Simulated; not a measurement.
AcAuSi in the BaPtSb-type structure

The computed numbers are results of PBEsol, scalar-relativistic (no spin polarisation) in a plane-wave PAW code at 600 eV, 8×8×8 k-mesh, Gaussian smearing of 0.05 eV. The datasets are the program's generated set soft_2.

```cif
data_structure
_symmetry_space_group_name_H-M 'P-6m2'
_symmetry_Int_Tables_number 187
_cell_length_a 4.3663
_cell_length_b 4.3663
_cell_length_c 4.4377
_cell_angle_alpha 90.000
_cell_angle_beta 90.000
_cell_angle_gamma 120.000
_cell_volume 73.27
loop_
_atom_site_label
_atom_site_type_symbol
_atom_site_symmetry_multiplicity
_atom_site_Wyckoff_symbol
_atom_site_fract_x
_atom_site_fract_y
_atom_site_fract_z
_atom_site_occupancy
Ac1 Ac 1 a 0.00000 0.00000 0.00000 1
Au1 Au 1 f 0.66667 0.33333 0.50000 1
Si1 Si 1 d 0.33333 0.66667 0.50000 1
```

The start was a prototype's sites filled with these elements, not a measured cell.

The cell above was scaled in volume, and shape and atoms were relaxed at each volume within its symmetry. Energies are counted from the cell above.

```csv
V (Å³/atom),ΔE (meV/atom),P from the stress (GPa)
23.446,10.89,3.81
23.935,2.47,1.76
24.423,0.00,-0.05
24.912,2.79,-1.71
25.400,10.30,-3.19
```

**Question.** Do the energies and the pressures agree? Compare −ΔE/ΔV between neighbouring points (1 meV/Å³ = 0.1602 GPa) with the mean of their pressures.

**Answer.** 
```tsv
interval (Å³/atom)	−ΔE/ΔV (GPa)	mean P (GPa)
23.45 to 23.93	2.8	2.8
23.93 to 24.42	0.8	0.9
24.42 to 24.91	-0.9	-0.9
24.91 to 25.40	-2.5	-2.5
```
They differ by 0.05 GPa at most.

**Question.** What do the two routes give for V0, B0 and B0′?

**Answer.** A third-order Birch–Murnaghan fit of the energies: V0 = 24.40 Å³/atom, B0 = 87 GPa, B0′ = 4.9. A polynomial of P in ln V, with B = −dP/d ln V at P = 0: V0 = 24.41 Å³/atom, B0 = 87 GPa, B0′ = 4.3. B0′ isn't converged to its last digit.

B0·V0 = 87.0 GPa × 24.40 Å³ = 13.24 eV/atom sets the scale: near the minimum ΔE ≈ ½ B0 V0 x², with x = V/V0 − 1, and a pressure of 0.9 GPa squeezes the volume by about 1 %. At the ends of the curve: x = −3.9 % predicts 10.1 meV/atom and the run gives 10.9; x = +4.1 % predicts 11.2 meV/atom and the run gives 10.3. Compression costs more and expansion less than the parabola says, since the crystal stiffens as it shrinks; B0′ measures that.

These numbers lack spin–orbit coupling. The run is a metal.

Wall time of the runs with 3 atoms in the input, where recorded: PBEsol fixed-volume relaxation (4 runs), 28 to 34 s each; PBEsol single point, 52 s. They ran on 4 threads of Arm Neoverse N1. Launch command: `dft run input.yaml --threads 4 --pin off --max-ram 4096MiB --backend cpu --events-out ev --progress --plain --runs-dir out`. The times give a sense of scale, and aren't a controlled comparison. The hosts were shared, so the times are rough. The program was a development build.
